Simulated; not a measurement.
Q: PI$_{2}$ in space group P-1 (No. 2; P on 2i, I on 2i, I on 2i) is relaxed with the unnamed program at the r²SCAN+D4 level (PAW). What lattice parameters of the conventional cell result?

A: a = 4.527 Å, b = 7.170 Å, c = 7.410 Å, α = 80.7°, β = 74.1°, γ = 81.4°.

Q: Give the free coordinates with the occupied sites.

A: In one choice of origin and axes:

```
atom  site  symmetry       x       y       z
----  ----  --------  ------  ------  ------
P       2i         1  0.3973  0.8617  0.0368
I       2i         1  0.4411  0.2274  0.6638
I       2i         1  0.1852  0.3057  0.1942
```

Q: Is it a metal or does it have a gap at this level?

A: A gap of 1.88 eV, direct.

The workflow started from an entry of the Crystallography Open Database (COD, 120 K). Whether it is the stable phase at ambient conditions was not checked. The cell was relaxed with r²SCAN+D4 under the symmetry of its start; whether a distortion lowers the energy is not shown. Scalar-relativistic: spin–orbit coupling is off unless named, which matters more the heavier the elements.

Potentials: the later of the program's two PAW sets.
